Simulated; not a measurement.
Be3N2 (space group P6_3/mmc)

```
CELL_PARAMETERS angstrom
      2.83711     0.00000     0.00000
     -1.41855     2.45701     0.00000
      0.00000     0.00000     9.70956
ATOMIC_POSITIONS crystal
  Be 0.33333 0.66667 0.07825
  Be 0.66667 0.33333 0.92175
  Be 0.66667 0.33333 0.57825
  Be 0.33333 0.66667 0.42175
  Be 0.00000 0.00000 0.25000
  Be 0.00000 0.00000 0.75000
  N  0.00000 0.00000 0.00000
  N  0.00000 0.00000 0.50000
  N  0.33333 0.66667 0.25000
  N  0.66667 0.33333 0.75000
```

The slice is a (0001) plane (indices of the conventional cell) through the point (0.667, 0.333, 0.922) (fractional), spanned by u = [110] and v = [1 -1 0] in vectors of this cell: u (2.84 Å) and v (4.91 Å, at 90° to u). It covers one period; positions are fractions (u, v).

Computed with PBEsol (plane waves to 420 eV, PAW, scalar-relativistic). k mesh 13×13×4. Inside the PAW spheres the values are not all-electron values, and peaks at nuclei hang on which shells count as valence. Be3N2 was relaxed with its symmetry unable to fall. This structure of Be3N2 comes from the Materials Project and wasn't matched to a measured cell, so whether it has been observed is unchecked; the measured ambient cells at hand have space group No. 206.

### Question
Sketch the electron localisation function (ELF) on this plane as a map.

### Answer
```
|xxxx  ::++####%%%%%%####++::  xx|
|    ..==##%%%%@@@@@@%%%%##==..  |
|    ::**%%@@@@@@@@@@@@@@%%**::  |
|....--**%%@@@@@@@@@@@@@@%%**--..|
|..::--**##@@@@@@@@@@@@@@##**--::|
|....--++##%%@@@@@@@@@@%%##++--..|
|....::==**%%%%@@@@@@%%%%**==::..|
|  ....--++##%%%%@@%%%%##++--....|
|    ..::--++####%%####++--::..  |
|    ....::--==++**++==--::....  |
|..............::::::............|
|::::::....              ....::::|
|====----..    xxxxxx    ..----==|
|******++--..  xxxxxx  ..--++****|
|%%%%####++::  xxxxxx  ::++####%%|
|@@@@%%%%##==..      ..==##%%%%@@|
|@@@@@@@@%%**::      ::**%%@@@@@@|
|@@@@@@@@%%**--......--**%%@@@@@@|
|@@@@@@@@##**--::..::--**##@@@@@@|
|@@@@@@%%##++--......--++##%%@@@@|
|@@@@%%%%**==::......::==**%%%%@@|
|@@%%%%##++--....  ....--++##%%%%|
|%%####++--::..      ..::--++####|
|**++==--::....      ....::--==++|
|::::..........................::|
|        ....::::::::::....      |
|xxxx    ..----======----..    xx|
|xxxx  ..--++**********++--..  xx|
```
Scale: ten equal steps from 0.00 (start of ' ') to 0.80 (end of '@'), in the order ' .:-=+*#%@'. Values: electron localisation function (ELF). The map has 16 points along u (two characters each, u = 0 at the left) and 28 along v (v = 0 in the bottom row). Points within 0.3 Å of a nucleus are blanked (x), as the pseudised field means little there.
